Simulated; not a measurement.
An input:

Input:
```yaml
crystal:
  lattice:
    - [4.0681543616, 0.0, 0.0]
    - [0.0, 4.0681543616, 0.0]
    - [0.0, 0.0, 4.0681543616]
  atoms:
    - { symbol: Cs, position: [0.0, 0.0, 0.0] }
    - { symbol: Cl, position: [0.5, 0.5, 0.5] }
kpoints:
  mp_grid: { grid: [7, 7, 7] }
  band_path:
    path:
      - [[0.0, 0.0, 0.0], [0.0, 0.5, 0.0], [0.5, 0.5, 0.0], [0.0, 0.0, 0.0], [0.5, 0.5, 0.5], [0.0, 0.5, 0.0]]  # Γ-X-M-Γ-R-X
      - [[0.5, 0.5, 0.5], [0.5, 0.5, 0.0]]  # R-M
      - [VBM, CBM]
    npoints: 18
basis: { xc_grid: 2 }
hamiltonian:
  xc: pbesol
  pseudopotentials: { kind: paw }
scf:
  n_extra_bands: 8
  convergence: { dr2_threshold: 0.0000000001 }
  occupations: { method: fixed }
checkpoint: { write: static.run }
output:
  forces: true
  stress: true
  eigenvalues: true
  cutoff_correction: 700 eV
  dos:
    e_range: [-15.0, 12.0]
    de: 0.05
    nscf_kmesh: { grid: [10, 10, 10] }
    projected: { site_lists: { cell: [Cl, Cs] } }
```

Problem. How many symmetry operations and irreducible k-points will the run report?

Solution. 48 operations, 20 of 343 k-points.

Problem. With a cutoff of 420 eV, how many plane waves at Γ?

Solution. 1357.

It took very roughly 9 core-seconds on shared server cores.

Space group Pm-3m (CsCl type). The PBEsol relaxation kept the symmetry of its start. Scalar-relativistic: spin–orbit coupling is off unless named, which matters more the heavier the elements.

Potentials: the later of the program's two PAW sets.

The program is a plane-wave DFT code.
